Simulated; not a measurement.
Input:

Input:
```yaml
crystal:
  lattice:
    - [0.0, 2.010112, 2.010112]
    - [2.010112, 0.0, 2.010112]
    - [2.010112, 2.010112, 0.0]
  atoms:
    - { symbol: O, position: [0.0, 0.0, 0.0], spin: 0.0 }
    - { symbol: Ni, position: [0.5, 0.5, 0.5], spin: 2.0 }
kpoints:
  mp_grid: { grid: [10, 10, 10] }
basis: { xc_grid: 2 }
hamiltonian:
  xc: pbe
  pseudopotentials: { kind: paw }
magnetization: { spin_polarized: true }
scf:
  occupations: { method: gaussian, width: 0.05 }
relax:
  f_tol: 0.02
  max_steps: 150
  cell: {}
output: { eigenvalues: true, populations: true }
```

Output (shortened):

```
Pseudopotential: O, paw, valence charge 6
Pseudopotential: Ni, paw, valence charge 18
Functional definition: PBE
Crystal: 2 atoms, lattice volume = 16.244 Å³
Basis set: ecut = 420 eV, 331 PW (Γ), exchange–correlation on 40×40×40 points (8 copies of the dense FFT grid, shifted against one another)
Bands: 17, of which v1, the nominal top of the filled ones, is band 12 counted from 1 (11 counted from 0)
Symmetry: 48 space group operations
Space group: Fm-3m (ITA 225), of the structure as read, at distance tolerance 2.5e-5 Å
k-points: 47 of 1000
Starting moments: Σ|m| = 2 μB on 1 of 2 sites
Mixer restart at iter 1: flushing history
Mixer restart at iter 5: flushing history
SCF 1 converged in 13 iterations: F = -6405.462307 eV  dr2 = 6.69e-12
relax step   1: F+E_penalty+E_count = -6405.46230672 eV  Δ(F+E_penalty+E_count) = +0.000e0 eV  max|allowed force component| = 0.0 eV/Å  Δτ_max = 0.0000 Å  P = +32.127 GPa  Ω = 16.244 Å³  (13 SCF iters, dr2 threshold 1.00e-7 eV, accepted)
Crystal: 2 atoms, lattice volume = 17.128 Å³
Starting moments: Σ|m| = 2 μB on 1 of 2 sites; this step starts from the density that it was given
SCF 2 converged in 9 iterations: F = -6405.589382 eV  dr2 = 2.87e-11
relax step   2: F+E_penalty+E_count = -6405.58938205 eV  Δ(F+E_penalty+E_count) = -1.271e-1 eV  max|allowed force component| = 0.0 eV/Å  Δτ_max = 0.0000 Å  P = +16.655 GPa  Ω = 17.128 Å³  energy of the carried Pulay correction = -4.584e-3 eV  (9 SCF iters, …
Crystal: 2 atoms, lattice volume = 18.194 Å³
Basis set: ecut = 420 eV, 339 PW (Γ), exchange–correlation on 40×40×40 points (8 copies of the dense FFT grid, shifted against one another)
SCF 3 converged in 9 iterations: F = -6405.650506 eV  dr2 = 1.45e-8
relax step   3: F+E_penalty+E_count = -6405.65050649 eV  Δ(F+E_penalty+E_count) = -6.112e-2 eV  max|allowed force component| = 0.0 eV/Å  Δτ_max = 0.0000 Å  P = +4.336 GPa  Ω = 18.194 Å³  energy of the carried Pulay correction = -9.796e-3 eV  (9 SCF iters, dr2 …
Crystal: 2 atoms, lattice volume = 18.750 Å³
SCF 4 converged in 8 iterations: F = -6405.652334 eV  dr2 = 4.14e-9
relax step   4: F+E_penalty+E_count = -6405.65233392 eV  Δ(F+E_penalty+E_count) = -1.827e-3 eV  max|allowed force component| = 0.0 eV/Å  Δτ_max = 0.0000 Å  P = -1.619 GPa  Ω = 18.750 Å³  energy of the carried Pulay correction = -1.239e-2 eV  (8 SCF iters, dr2 …
Crystal: 2 atoms, lattice volume = 18.595 Å³
SCF 5 converged in 8 iterations: F = -6405.653869 eV  dr2 = 1.16e-9
relax step   5: F+E_penalty+E_count = -6405.65386862 eV  Δ(F+E_penalty+E_count) = -1.535e-3 eV  max|allowed force component| = 0.0 eV/Å  Δτ_max = 0.0000 Å  P = -0.072 GPa  Ω = 18.595 Å³  energy of the carried Pulay correction = -1.168e-2 eV  (8 SCF iters, dr2 …
Crystal: 2 atoms, lattice volume = 18.588 Å³
SCF 6 converged in 7 iterations: F = -6405.653903 eV  dr2 = 4.36e-10
relax step   6: F+E_penalty+E_count = -6405.65390331 eV  Δ(F+E_penalty+E_count) = -3.469e-5 eV  max|allowed force component| = 0.0 eV/Å  Δτ_max = 0.0000 Å  P = +0.001 GPa  Ω = 18.588 Å³  energy of the carried Pulay correction = -1.165e-2 eV  (7 SCF iters, dr2 …
Crystal: 2 atoms, lattice volume = 18.588 Å³
SCF 7 converged in 11 iterations: F = -6405.675991 eV  dr2 = 1.26e-13
relax step   7: F+E_penalty+E_count = -6405.67599055 eV  Δ(F+E_penalty+E_count) = -2.209e-2 eV  max|allowed force component| = 0.0 eV/Å  Δτ_max = 0.0000 Å  P = +1.663 GPa  Ω = 18.588 Å³  stress off target by 1.66e0 GPa  SCF on the basis re-selected at this …
Crystal: 2 atoms, lattice volume = 18.751 Å³
SCF 8 converged in 9 iterations: F = -6405.676170 eV  dr2 = 6.74e-10
relax step   8: F+E_penalty+E_count = -6405.67617020 eV  Δ(F+E_penalty+E_count) = -1.796e-4 eV  max|allowed force component| = 0.0 eV/Å  Δτ_max = 0.0000 Å  P = +0.198 GPa  Ω = 18.751 Å³  energy of the carried Pulay correction = -7.604e-4 eV  (9 SCF iters, dr2 …
Crystal: 2 atoms, lattice volume = 18.771 Å³
SCF 9 converged in 8 iterations: F = -6405.676091 eV  dr2 = 9.72e-10
relax step   9: F+E_penalty+E_count = -6405.67609076 eV  Δ(F+E_penalty+E_count) = +7.944e-5 eV  max|allowed force component| = 0.0 eV/Å  Δτ_max = 0.0000 Å  P = +0.028 GPa  Ω = 18.771 Å³  energy of the carried Pulay correction = -8.535e-4 eV  (8 SCF iters, dr2 …
Crystal: 2 atoms, lattice volume = 18.771 Å³
SCF 10 converged in 10 iterations: F = -6405.676968 eV  dr2 = 2.18e-13
relax step  10: F+E_penalty+E_count = -6405.67696759 eV  Δ(F+E_penalty+E_count) = -8.768e-4 eV  max|allowed force component| = 0.0 eV/Å  Δτ_max = 0.0000 Å  P = +0.038 GPa  Ω = 18.771 Å³  stress off target by 3.77e-2 GPa  SCF on the basis re-selected at this …
the relaxation's final electronic state is not compared with the one that a single-point calculation of its input finds at the relaxed geometry …
SCF converged after 10 iterations
Magnetization: 1.8387 μB (12.9193 up, 11.0807 down)
Absolute magnetization: 1.8473 μB (∫|ρ↑−ρ↓|, with the PAW one-centre terms)
Spin contamination: 0.0055 ħ² per cell (⟨S²⟩ above its minimum at these occupations)
Per-site moments (μB) at R_I (Å): [(0.30264610485747223, 0.8701126710465028), (1.4803343785568375, 0.8701126710465028)]
Free energy (F): -6405.676968 eV
Harris-Foulkes:  -6405.676968 eV  (|F-HF|=2.73e-12)
Internal energy: -6405.675456 eV  (E = F + TS)
E sigma→0 (E₀):  -6405.676212 eV
Entropy (-TS):   -0.001512 eV (-0.756 meV/atom)
Fermi energy:    13.803653 eV
--- Per-component energies (eV) ---
  E_band       = -340.183319
  E_kinetic    = 450.836386
  E_local      = -4049.118890  (includes V_loc(G=0)·N_el)
  E_nonlocal   = 692.602794
  E_hartree    = 1666.296095
  E_xc         = -155.658622
  E_vxc        = -199.640677  (∫ρ·V_xc dr)
  E_paw        = -1792.040328  (= ΣΔE_a)
  E_vpaw       = -567.458066  (= ΣTr[D̂ρ^β])
  E_aug_tail   = 0.002964  (compensation charges beyond the density's cutoff)
  E_ewald      = -3218.595854
  E_smearing   = -0.001512  (= −TS)
  E_closure    =  0.000000  (closes the sum)
  Σ components = -6405.676968   (vs F -6405.676968, Δ=0.00e0)
--- Forces (eV/Å), atoms counted from 1 ---
  atom   1  O      0.00000000     0.00000000     0.00000000
  atom   2  Ni     0.00000000     0.00000000     0.00000000
  max |Σ_I F_I| component: 0.0 eV/Å
--- Stress (GPa, compression-positive) ---
        0.037703       0.000000       0.000000
        0.000000       0.037703       0.000000
        0.000000       0.000000       0.037703
  P = ⅓ Tr σ = 0.0377 GPa (0.377 kbar)
--- Band table (eV; the first three rows and the last of 94) ---
  k-point 0 ↑: bands = ["-90.6260", "-51.0018", "-51.0018", "-51.0018", "-6.2985", "10.6431", "10.6431", "10.9234", "10.9234", "10.9234", "11.1868", "11.1868", "11.1868", "15.1199", "31.4658", "32.3914", "32.3914"]
  k-point 1 ↑: bands = ["-90.6258", "-51.0043", "-51.0022", "-51.0022", "-6.1908", "9.9076", "9.9076", "9.9715", "11.1770", "11.1770", "11.4932", "11.7668", "11.7668", "15.8160", "29.3343", "31.9890", "31.9890"]
  k-point 2 ↑: bands = ["-90.6252", "-51.0109", "-51.0031", "-51.0031", "-5.8950", "8.5213", "9.1418", "9.1418", "11.3547", "11.3547", "11.7218", "12.6199", "12.6199", "17.1787", "26.8398", "30.6055", "30.6055"]
  k-point 46 ↓: bands = ["-88.7183", "-49.1650", "-49.1601", "-49.1548", "-4.3076", "7.9812", "8.6189", "8.9497", "12.5193", "12.9376", "13.0819", "14.1011", "14.7862", "22.1846", "24.5039", "24.8276", "27.6529"]
--- Relaxed structure (8 steps of the walk, 8 accepted, 2 SCFs on fresh bases) ---
  F+E_penalty+E_count = -6405.67696759 eV   max|allowed force component| = 0.0 eV/Å   (the final SCF, on the basis selected at the relaxed cell)
  cell:  # Å, volume = 18.7709 Å³
    - [0.0, 2.109364051021825, 2.109364051021825]
    - [2.109364051021825, 0.0, 2.109364051021825]
    - [2.109364051021825, 2.109364051021825, 0.0]
  atoms:
    - { symbol: O, position: [0.0, 0.0, 0.0] }
    - { symbol: Ni, position: [0.5, 0.5, 0.5] }
--- Löwdin populations: 2 sites ---
  site symbol       q [e]    m [muB]
     0      O      6.9554     0.3804
     1     Ni     16.9322     1.4584
  spilling = 0.004681 (of n_electrons = 24.000000)
```

Cost: about 30 core-seconds (a rough figure) on shared cores.

Space group Fm-3m (rock salt). The cell was relaxed with PBE under the symmetry of its start. With one Ni atom in the cell, this run is ferromagnetic, and it ends as a metal. It isn't the ground state: at the same geometry, PBE puts an antiferromagnetic order in a doubled cell lower in energy, and that order has a gap. Textbook magnetic order: antiferromagnetic. No Hubbard U is applied.

Potentials: the later of the program's two PAW sets.

The program is a plane-wave DFT code.
